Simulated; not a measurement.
A starting guess for TiNi3:

```xyz
8
Lattice="5.1550 0.0000 0.0000 -2.5775 4.4644 0.0000 0.0000 0.0000 4.1348" Properties=species:S:1:pos:R:3 pbc="T T T"
Ni     2.5775     3.0286     1.0337
Ni    -1.3341     3.7465     3.1011
Ni     1.2434     0.7179     1.0337
Ni     0.0000     1.4358     3.1011
Ni     3.9116     0.7179     1.0337
Ni     1.3341     3.7465     3.1011
Ti     0.0000     2.9763     1.0337
Ti     2.5775     1.4881     3.1011
```

Spin-polarised; directions of the starting spins, atom by atom: ↑ ↑ ↑ ↑ ↑ ↑ 0 0.

### Question
What pressure and largest force component does plane-wave PAW r²SCAN find here?

### Answer
-8.0 GPa and 0.07 eV/Å.

### Question
Cell and atoms are relaxed under the start's symmetry. What changes?

### Answer
The volume shrinks by 4.1 % and the energy changes by -15 meV/atom; space group P6_3/mmc. Structure at the end of this first relaxation, on an 8×8×8 k-mesh:
```xyz
8
Lattice="5.0557 0.0000 0.0000 -2.5279 4.3784 0.0000 0.0000 0.0000 4.1219" Properties=species:S:1:pos:R:3 pbc="T T T"
Ni     2.5279     2.9620     1.0305
Ni    -1.3013     3.6702     3.0914
Ni     1.2266     0.7082     1.0305
Ni     0.0000     1.4163     3.0914
Ni     3.8291     0.7082     1.0305
Ni     1.3013     3.6702     3.0914
Ti     0.0000     2.9189     1.0305
Ti     2.5279     1.4595     3.0914
```

The start of the workflow was typed in or built on a structure type; this 8-atom cell is the Ni3Sn type (D0_19), a hypothetical form of TiNi3. The known compound has the D0_24 structure, with the same space group but a longer stacking sequence and a c axis about twice as long. Symmetry was held in the r²SCAN relaxation; its stability against distortions is not shown here. The workflow began spin-polarised and lost its moments.

Potentials: the earlier of the program's two PAW sets. The files were generated under PBE; for other functionals the program regenerates the frozen cores, and for LDA and PBEsol the local potential too.
